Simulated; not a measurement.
Consider the following.

CrI3:
```cif
data_Cr2I6
_chemical_formula_sum 'Cr2 I6'
_space_group_name_H-M_alt 'P 1'
_space_group_IT_number 1
_cell_length_a 7.59281
_cell_length_b 7.59281
_cell_length_c 7.59281
_cell_angle_alpha 53.355
_cell_angle_beta 53.355
_cell_angle_gamma 53.355
loop_
_space_group_symop_operation_xyz
  'x, y, z'
loop_
_atom_site_label
_atom_site_type_symbol
_atom_site_fract_x
_atom_site_fract_y
_atom_site_fract_z
_atom_site_occupancy
Cr1 Cr 0.33386 0.33386 0.33386 1
Cr2 Cr 0.66614 0.66614 0.66614 1
I1 I 0.07825 0.73183 0.42932 1
I2 I 0.42932 0.07825 0.73183 1
I3 I 0.73183 0.42932 0.07825 1
I4 I 0.92175 0.26817 0.57068 1
I5 I 0.57068 0.92175 0.26817 1
I6 I 0.26817 0.57068 0.92175 1
```
The run is spin-polarised.

This is the PBE+D3(BJ)-relaxed structure.

Question: All from PBE+D3(BJ) (plane waves, PAW), unless another level is named. Predict the magnetic order.

Answer: ferromagnetic.

Space group R-3. Symmetry was held in the PBE+D3(BJ) relaxation. The final state is ferromagnetic, chosen from 2 collinear starts compared on coarse meshes (ties went to the first, and starts can fall back to one state), not a proven ground state. The volume moved by 16 % from the start of the relaxation. No Hubbard U is applied. Scalar-relativistic: spin–orbit coupling is off unless named, which matters more the heavier the elements.

Potentials: the later of the program's two PAW sets.
